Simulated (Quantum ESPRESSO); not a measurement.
# NGe4Si3: input and log of a self-consistent run

A calculation, not a measurement. The program is pw.x of Quantum ESPRESSO 7.5 (plane-wave density functional theory). The cell is made up: 8 atoms on a zincblende/diamond lattice, with randomly drawn elements, strain and displacements, not relaxed. PseudoDojo standard norm-conserving files (v0.5 for PBE, v0.4.1 for LDA and PBEsol) set the functional; there is no spin polarisation, spin-orbit coupling or dispersion term, and the masses in the input are unused placeholders. A spin-polarised start on this cell or one of its family kept no moment.

Input:

```
&control calculation='scf', pseudo_dir='./dojo.nc.sr.pbe.v0_5.standard.upf', outdir='./o', disk_io='low', tprnfor=.true., tstress=.true. /
&system ibrav=0, nat=8, ntyp=3, nbnd=47, ecutwfc=84.00895049, nosym=.true., tot_charge=0,
 occupations='smearing', smearing='fd', degauss=0.0073498644
/
&electrons conv_thr=7.350e-09, electron_maxstep=60, /
ATOMIC_SPECIES
Ge 1.0 Ge.upf
N 1.0 N.upf
Si 1.0 Si.upf
CELL_PARAMETERS angstrom
5.8113 0.0698 -0.0342
0.0698 5.7658 0.0196
-0.0342 0.0196 5.7688
ATOMIC_POSITIONS angstrom
N -0.1179 0.1105 -0.0345
Ge 0.008 2.8464 3.0014
Ge 2.9326 0.1163 2.966
Ge 3.0604 3.0842 -0.1415
Ge 1.4794 1.5289 1.4778
Si 1.4202 4.3722 4.4171
Si 4.3894 1.6108 4.2693
Si 4.4159 4.4723 1.4009
K_POINTS automatic
6 6 6 1 1 1
```

The log is shortened where brackets say so; the opening notice, blank lines, dates and the lines on written files are dropped, and the path of the files is cut. It prints rydbergs, bohrs and kilobars, and counts compression as positive stress.

```
     Program PWSCF v.7.5
     Parallel version (MPI & OpenMP), running on       4 processor cores
     Number of MPI processes:                 4
     Threads/MPI process:                     1
     [start-up lines left out]
     bravais-lattice index     =            0
     lattice parameter (alat)  =      10.9827  a.u.
     unit-cell volume          =    1304.1616 (a.u.)^3
     number of atoms/cell      =            8
     number of atomic types    =            3
     number of electrons       =        73.00
     number of Kohn-Sham states=           47
     kinetic-energy cutoff     =      84.0090  Ry
     charge density cutoff     =     336.0358  Ry
     scf convergence threshold =      7.3E-09
     mixing beta               =       0.7000
     number of iterations used =            8  plain     mixing
     Exchange-correlation= PBE
                           (   1   4   3   4   0   0   0)
     [axes and pseudopotential details left out]
   Cartesian axes
     site n.     atom                  positions (alat units)
         1        N      tau(   1) = (  -0.0202862   0.0190130  -0.0059362  )
         2        Ge     tau(   2) = (   0.0013765   0.4897605   0.5164303  )
         3        Ge     tau(   3) = (   0.5045924   0.0200109   0.5103393  )
         4        Ge     tau(   4) = (   0.5265821   0.5306772  -0.0243469  )
         5        Ge     tau(   5) = (   0.2545502   0.2630673   0.2542749  )
         6        Si     tau(   6) = (   0.2443641   0.7522945   0.7600201  )
         7        Si     tau(   7) = (   0.7552540   0.2771593   0.7345892  )
         8        Si     tau(   8) = (   0.7598136   0.7695180   0.2410433  )
     number of k points=   108  Fermi-Dirac smearing, width (Ry)=  0.0073
     Number of k-points >= 100: set verbosity='high' to print them.
     Dense  grid:   135669 G-vectors     FFT dimensions: (  72,  64,  64)
     Estimated max dynamical RAM per process >     513.70 MB
     Estimated total dynamical RAM >       1.91 GB
     Initial potential from superposition of free atoms
     starting charge      72.9949, renormalised to      73.0000
     Starting wfcs are   52 randomized atomic wfcs
     total cpu time spent up to now is        8.4 secs
     per-process dynamical memory:   439.2 Mb
     Self-consistent Calculation
     iteration #  1     ecut=    84.01 Ry     beta= 0.70
     Davidson diagonalization with overlap
     ethr =  1.00E-02,  avg # of iterations =  3.4
     Threshold (ethr) on eigenvalues was too large:
     Diagonalizing with lowered threshold
     Davidson diagonalization with overlap
     ethr =  9.72E-04,  avg # of iterations =  1.8
     total cpu time spent up to now is       46.1 secs
     total energy              =    -759.97622630 Ry
     estimated scf accuracy    <       0.70280554 Ry
     iteration #  2     ecut=    84.01 Ry     beta= 0.70
     Davidson diagonalization with overlap
     ethr =  9.63E-04,  avg # of iterations =  7.7
     total cpu time spent up to now is       67.6 secs
     total energy              =    -759.69523814 Ry
     estimated scf accuracy    <       6.12760841 Ry
     iteration #  3     ecut=    84.01 Ry     beta= 0.70
     Davidson diagonalization with overlap
     ethr =  9.63E-04,  avg # of iterations =  4.9
     total cpu time spent up to now is       90.2 secs
     total energy              =    -760.36871742 Ry
     estimated scf accuracy    <       0.03403051 Ry
     iteration #  4     ecut=    84.01 Ry     beta= 0.70
     Davidson diagonalization with overlap
     ethr =  4.66E-05,  avg # of iterations =  6.9
     total cpu time spent up to now is      113.1 secs
     total energy              =    -760.37756742 Ry
     estimated scf accuracy    <       0.00615801 Ry
     iteration #  5     ecut=    84.01 Ry     beta= 0.70
     Davidson diagonalization with overlap
     ethr =  8.44E-06,  avg # of iterations =  5.1
     total cpu time spent up to now is      133.2 secs
     total energy              =    -760.37810517 Ry
     estimated scf accuracy    <       0.00177852 Ry
     iteration #  6     ecut=    84.01 Ry     beta= 0.70
     Davidson diagonalization with overlap
     ethr =  2.44E-06,  avg # of iterations =  3.8
     total cpu time spent up to now is      151.8 secs
     total energy              =    -760.37848368 Ry
     estimated scf accuracy    <       0.00024968 Ry
     iteration #  7     ecut=    84.01 Ry     beta= 0.70
     Davidson diagonalization with overlap
     ethr =  3.42E-07,  avg # of iterations =  2.0
     total cpu time spent up to now is      168.4 secs
     total energy              =    -760.37853046 Ry
     estimated scf accuracy    <       0.00000385 Ry
     iteration #  8     ecut=    84.01 Ry     beta= 0.70
     Davidson diagonalization with overlap
     ethr =  5.28E-09,  avg # of iterations =  4.1
     total cpu time spent up to now is      188.1 secs
     total energy              =    -760.37853172 Ry
     estimated scf accuracy    <       0.00000152 Ry
     iteration #  9     ecut=    84.01 Ry     beta= 0.70
     Davidson diagonalization with overlap
     ethr =  2.09E-09,  avg # of iterations =  2.0
     total cpu time spent up to now is      204.1 secs
     total energy              =    -760.37853207 Ry
     estimated scf accuracy    <       0.00000027 Ry
     iteration # 10     ecut=    84.01 Ry     beta= 0.70
     Davidson diagonalization with overlap
     ethr =  3.77E-10,  avg # of iterations =  2.0
     total cpu time spent up to now is      220.3 secs
     total energy              =    -760.37853213 Ry
     estimated scf accuracy    <       0.00000002 Ry
     iteration # 11     ecut=    84.01 Ry     beta= 0.70
     Davidson diagonalization with overlap
     ethr =  3.12E-11,  avg # of iterations =  2.4
     total cpu time spent up to now is      237.2 secs
     End of self-consistent calculation
     Number of k-points >= 100: set verbosity='high' to print the bands.
     the Fermi energy is     5.9373 ev
!    total energy              =    -760.37853213 Ry
     estimated scf accuracy    <          4.2E-09 Ry
     smearing contrib. (-TS)   =      -0.00373885 Ry
     internal energy E=F+TS    =    -760.37479328 Ry
     The total energy is F=E-TS. E is the sum of the following terms:
     one-electron contribution =    -463.04504096 Ry
     hartree contribution      =     270.79302642 Ry
     xc contribution           =    -188.94505196 Ry
     ewald contribution        =    -379.17772678 Ry
     convergence has been achieved in  11 iterations
     Forces acting on atoms (cartesian axes, Ry/au):
     atom    1 type  2   force =    -0.00044690   -0.01237478   -0.00370415
     atom    2 type  1   force =     0.01455800    0.05221411   -0.03879121
     atom    3 type  1   force =    -0.01230080   -0.02585907   -0.01099241
     atom    4 type  1   force =    -0.01339804   -0.02098413    0.04612823
     atom    5 type  1   force =    -0.00411156   -0.01135363   -0.04419368
     atom    6 type  3   force =    -0.03198189    0.05857052   -0.00237079
     atom    7 type  3   force =     0.01355147   -0.07002497    0.06449250
     atom    8 type  3   force =     0.03412972    0.02981195   -0.01056850
     Total force =     0.162074     Total SCF correction =     0.000234
     Computing stress (Cartesian axis) and pressure
          total   stress  (Ry/bohr**3)                   (kbar)     P=      -86.29
  -0.00058063  -0.00006447   0.00002587          -85.41       -9.48        3.81
  -0.00006447  -0.00058596   0.00002544           -9.48      -86.20        3.74
   0.00002587   0.00002544  -0.00059326            3.81        3.74      -87.27
     init_run     :      7.95s CPU      8.27s WALL (       1 calls)
     electrons    :    227.77s CPU    228.88s WALL (       1 calls)
     forces       :      2.95s CPU      2.97s WALL (       1 calls)
     stress       :     10.31s CPU     10.58s WALL (       1 calls)
     [timing details left out]
     PWSCF        :   4m 9.18s CPU   4m10.96s WALL
     JOB DONE.
```

In other units: free energy -10345.477 eV for the cell, pressure -8.63 GPa, largest force component 1.800 eV/Å. A rerun of a related cell, with the same atoms placed differently, at 1437 eV and a 8 x 8 x 8 mesh moved values by no more than 0.009 eV in energy, 0.03 GPa in stress and 0.008 eV/Å in force.